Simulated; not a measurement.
Be$_{2}$C:
```
CELL_PARAMETERS angstrom
      0.00000     2.15499     2.15499
      2.15499     0.00000     2.15499
      2.15499     2.15499     0.00000
ATOMIC_POSITIONS crystal
  Be 0.75000 0.75000 0.75000
  Be 0.25000 0.25000 0.25000
  C  0.00000 0.00000 0.00000
```

Relaxed with PBEsol. Special points in fractions of this cell's reciprocal vectors: Γ (0.000, 0.000, 0.000); X (0.500, 0.000, 0.500); U (0.625, 0.250, 0.625); K (0.375, 0.375, 0.750); L (0.500, 0.500, 0.500); W (0.500, 0.250, 0.750).

List the band energies nearest the valence-band maximum at these points for plane-wave PAW PBEsol.

In eV from the valence-band maximum; about four levels below and three above (degenerate sets whole), none deeper than 8.9 eV; … stands for higher levels left out; points with the same levels are listed once.

| k | below | above |
|---|---|---|
| Γ | 0.00 0.00 0.00 | 4.12 4.12 4.12 |
| X | -6.83 -4.80 -4.80 | 1.08 5.81 … |
| U | -6.96 -6.34 -4.05 | 3.27 8.37 11.63 |
| L | -8.84 -1.86 -1.86 | 4.99 4.99 7.15 |
| W | -6.38 -5.96 -5.96 | 5.67 8.20 … |

Space group Fm-3m (fluorite or antifluorite type). The cell was relaxed with PBEsol under the symmetry of its start.

Potentials: the earlier of the program's two PAW sets. The files were generated under PBE; for other functionals the program regenerates the frozen cores, and for LDA and PBEsol the local potential too.
